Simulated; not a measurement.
Data:

Nb4N3:
```cif
data_N3Nb4
_chemical_formula_sum 'Nb4 N3'
_space_group_name_H-M_alt 'P 1'
_space_group_IT_number 1
_cell_length_a 5.28365
_cell_length_b 5.28365
_cell_length_c 5.28365
_cell_angle_alpha 131.240
_cell_angle_beta 131.240
_cell_angle_gamma 71.431
loop_
_space_group_symop_operation_xyz
  'x, y, z'
loop_
_atom_site_label
_atom_site_type_symbol
_atom_site_fract_x
_atom_site_fract_y
_atom_site_fract_z
_atom_site_occupancy
Nb1 Nb 0.00000 0.50000 0.50000 1
Nb2 Nb 0.50000 0.00000 0.50000 1
Nb3 Nb 0.74693 0.74693 0.00000 1
Nb4 Nb 0.25307 0.25307 0.00000 1
N1 N 0.25000 0.75000 0.50000 1
N2 N 0.75000 0.25000 0.50000 1
N3 N 0.00000 0.00000 0.00000 1
```

This is the PBEsol-relaxed structure.

Question: All from plane-wave PAW PBEsol, unless another level is named. Estimate the electronic character.

Answer: metallic (no gap).

Question: Next, the density of states at the Fermi level?

Answer: 0.40 states/eV per atom (mean over ±0.08 eV).

Question: Give the formation energy from the elements (no fitted shifts).

Answer: -112 kJ/mol of atoms.

Question: Give the gap with spin–orbit coupling.

Answer: none (metallic).

Space group I4/mmm. The first step of the workflow began from a Materials Project structure, measured or hypothetical; the Crystallography Open Database copy checked does not list it. Its standing as an ambient phase is unchecked. Symmetry was held in the PBEsol relaxation; of distortions, only those at the zone centre were tested. The run is not spin-polarised. With an odd number of electrons in the cell and no spin polarisation, the count alone makes it a metal. The references are the lowest solids computed at this level, not always the standard phases (solids in place of the gases). Spin–orbit coupling is left out wherever it is not named.

Potentials: the later of the program's two PAW sets.
